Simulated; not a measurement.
SnS$_{2}$ (CdI2 type, space group No. 164) under volume change, PBE in a plane-wave PAW code, shape and atoms relaxed at each volume.

```
V (Å³/atom)  E − E(relaxed) (meV/atom)  P (GPa)
-----------  -------------------------  -------
25.146                             2.7     0.38
25.975                               ?        ?
26.804                             0.2     0.09
27.633                             0.0     0.00
28.462                             0.1    -0.05
29.291                             0.4    -0.08
30.120                               ?        ?
```

Problem. Some entries are withheld; supply them.

Solution. 
- 25.975, E − E(relaxed) (meV/atom): 0.9
- 25.975, P (GPa): 0.20
- 30.120, E − E(relaxed) (meV/atom): 0.7
- 30.120, P (GPa): -0.11

Problem. What does a third-order Birch–Murnaghan fit give for V₀, B₀ and B′?

Solution. V₀ = 27.68 Å³/atom, B₀ = 2.3 GPa, B′ = 12.9.

Space group P-3m1 (CdI2 type). The PBE relaxation kept the symmetry of its start. The volume lies over 15 % above that of the usual cell of this phase: another minimum, or an error of the functional. A crystal of weakly bound layers computed without a dispersion correction: the cell and the soft elastic constants depend strongly on that. Scalar-relativistic: spin–orbit coupling is off unless named, which matters more the heavier the elements.

Potentials: the later of the program's two PAW sets.
